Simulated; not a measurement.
(001) slab cut from the bulk of LuF3, 15 Å of vacuum:

```xyz
11
Lattice="3.9260 0.0000 0.0000 -1.9630 3.4000 0.0000 0.0000 0.0000 24.5236" Properties=species:S:1:pos:R:3 pbc="T T T"
F     1.9630    1.1333    7.5000
Lu    0.0000    0.0000    7.9522
F     0.0000    2.2667    8.4044
F     0.0000    0.0000   10.1070
F     1.9630    1.1333   11.8096
Lu    0.0000    0.0000   12.2618
F     0.0000    2.2667   12.7140
F     0.0000    0.0000   14.4166
F     1.9630    1.1333   16.1193
Lu    0.0000    0.0000   16.5714
F     0.0000    2.2667   17.0236
```

Level of theory: DFT PBE, scalar-relativistic, plane waves, PAW. Cutoff 420 eV; k points 9×9×1 on the computed 11-atom cell (Γ-centred); Gaussian smearing, width 0.05 eV; no spin polarisation. The cell repeats along c with a dipole correction in the vacuum.

This base run converges in 12 iterations with a largest force of 0.249 eV/Å and a work function of 3.28 eV on the top face.

Settings are then changed, some of them on purpose to poor values; changes count from the base run. The slab isn't stoichiometric, so no surface energy is given.

Problem. What does each change do? no dipole correction, vacuum of 5 Å; k mesh 13×13×1; the slab 1 repeat of the bulk cell thinner; isolated along c.

Solution. 
```
                                    change    outcome  SCF iterations  ΔE at zero smearing (meV/atom)  Δφ top (eV)  largest force (eV/Å)
       no dipole correction, vacuum of 5 Å  converged              12                           -25.4                              0.237
                            k mesh 13×13×1  converged              12                            +0.4        +0.06                 0.250
the slab 1 repeat of the bulk cell thinner  converged              12                                        +0.08                 0.142
                          isolated along c  converged              12                             0.0         0.00                 0.249
```

Settings at which electrons spill into the vacuum are left out.

Spin-orbit coupling is left out, which matters for the bands of heavy elements. Spin polarisation was left out, and a magnetic state may lie lower. LuF3 comes from a database of computed cells and wasn't matched to a measured crystal. The bulk is an insulator but this unreconstructed slab is metallic: the cut is polar, off stoichiometry or leaves dangling bonds, and a real surface would compensate by reconstruction, vacancies or adsorbates.

Wall times: PBE cell relaxation (4 atoms), 11 s; PBE single point (5 runs, 7 to 11 atoms), 7.5 to 42 s each. They ran on 2 threads of Arm Neoverse V1. Launch command: `dft run input.yaml --threads 2 --pin off --max-ram 5632MiB --backend cpu --events-out ev --progress --plain --runs-dir out`. Each time covers all that its run computed. The hosts were shared, and the program was a development build.
